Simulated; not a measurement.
Fe:
```cif
data_Fe
_chemical_formula_sum 'Fe1'
_space_group_name_H-M_alt 'P 1'
_space_group_IT_number 1
_cell_length_a 2.41229
_cell_length_b 2.41229
_cell_length_c 2.41229
_cell_angle_alpha 109.471
_cell_angle_beta 109.471
_cell_angle_gamma 109.471
loop_
_space_group_symop_operation_xyz
  'x, y, z'
loop_
_atom_site_label
_atom_site_type_symbol
_atom_site_fract_x
_atom_site_fract_y
_atom_site_fract_z
_atom_site_occupancy
Fe1 Fe 0.00000 0.00000 0.00000 1
```
Starting moments (μB, in the order of the atoms Fe): 2.1.

Relaxed with PBEsol.

Task: Which orbitals make up the states near the Fermi level in PBEsol (plane waves, PAW)?

Result: Within 0.5 eV of the Fermi level: Fe 3d 91 %. Projections are on Löwdin-orthogonalised atomic valence shells; empty p or d shells of many metals are not among them.

Task: Tabulate the density of states.

Result: States/eV per cell of 1 atom, in 0.25 eV bins, energy from the Fermi level.

```
E (eV)  total  Fe 3d  Fe 4s
------  -----  -----  -----
-7.85    0.07   0.00   0.06
-7.60    0.08   0.00   0.07
-7.35    0.09   0.00   0.08
-7.10    0.10   0.00   0.09
-6.85    0.11   0.01   0.10
-6.60    0.12   0.01   0.11
-6.35    0.14   0.01   0.12
-6.10    0.16   0.02   0.13
-5.85    0.18   0.03   0.15
-5.60    0.22   0.05   0.16
-5.35    0.36   0.15   0.19
-5.10    0.60   0.38   0.22
-4.85    0.73   0.51   0.21
-4.60    1.00   0.77   0.22
-4.35    0.91   0.71   0.18
-4.10    0.80   0.63   0.15
-3.85    0.68   0.53   0.13
-3.60    1.77   1.62   0.12
-3.35    1.51   1.37   0.11
-3.10    1.59   1.42   0.12
-2.85    1.82   1.64   0.12
-2.60    1.57   1.44   0.08
-2.35    0.80   0.72   0.04
-2.10    1.45   1.35   0.03
-1.85    1.59   1.48   0.03
-1.60    1.71   1.58   0.04
-1.35    2.32   2.18   0.05
-1.10    3.07   2.90   0.08
-0.85    3.03   2.91   0.06
-0.60    1.43   1.32   0.05
-0.35    0.99   0.89   0.05
-0.10    0.93   0.85   0.04
0.15     0.96   0.88   0.04
0.40     0.69   0.63   0.04
0.65     0.83   0.76   0.05
0.90     1.00   0.92   0.05
1.15     1.34   1.26   0.05
1.40     1.35   1.27   0.05
1.65     1.71   1.61   0.06
1.90     2.03   1.91   0.08
2.15     0.94   0.82   0.08
2.40     0.61   0.48   0.08
2.65     0.36   0.22   0.09
2.90     0.32   0.17   0.09
3.15     0.31   0.15   0.09
3.40     0.29   0.13   0.09
3.65     0.28   0.11   0.09
3.90     0.27   0.10   0.08
4.15     0.25   0.08   0.08
4.40     0.24   0.07   0.07
4.65     0.23   0.06   0.07
```

Space group Im-3m (bcc (W type)). The PBEsol relaxation kept the symmetry of its start. Magnetic state: ferromagnetic, chosen from 3 collinear starts compared on coarse meshes (ties went to the first, and starts can fall back to one state), not a proven ground state. Textbook magnetic order: ferromagnetic.

Potentials: the earlier of the program's two PAW sets. The files were generated under PBE; for other functionals the program regenerates the frozen cores, and for LDA and PBEsol the local potential too.
